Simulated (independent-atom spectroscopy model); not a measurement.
# Angle-resolved photoemission from 0.65 nm Nb₂O₅ on GaN

Simulated: angle-resolved photoelectron peak ratio of a uniform film on a substrate, with effective attenuation lengths from TPP-2M inelastic mean free paths (nominal band gaps) corrected for elastic scattering by the single-scattering albedo, Dirac-Hartree-Slater cross sections, magic-angle geometry in the dipole approximation. Angles are from the surface normal. Film Nb₂O₅ (4.41 g/cm³) on GaN (6.15 g/cm³), photon energy 9251.7 eV, peaks Nb 2p3/2 (film) and Ga 2s (substrate).

Attenuation lengths: 9.30 nm for the film peak in the film, 10.6 nm for the substrate peak in the film and 9.61 nm in the substrate.

The ratio is R = R∞·[1 − exp(−d/(L_f cos θ))]/exp(−d/(L_s cos θ)), with L_f and L_s the first two lengths and R∞ = 0.9824 the ratio of the bulk signals, which holds the third.

| emission angle (°) | film/substrate ratio |
| --- | --- |
| 0 | 0.0706 |
| 10 | 0.0717 |
| 20 | 0.0752 |
| 30 | 0.0818 |
| 40 | 0.0929 |
| 45 | 0.101 |
| 50 | 0.111 |
| 55 | 0.126 |
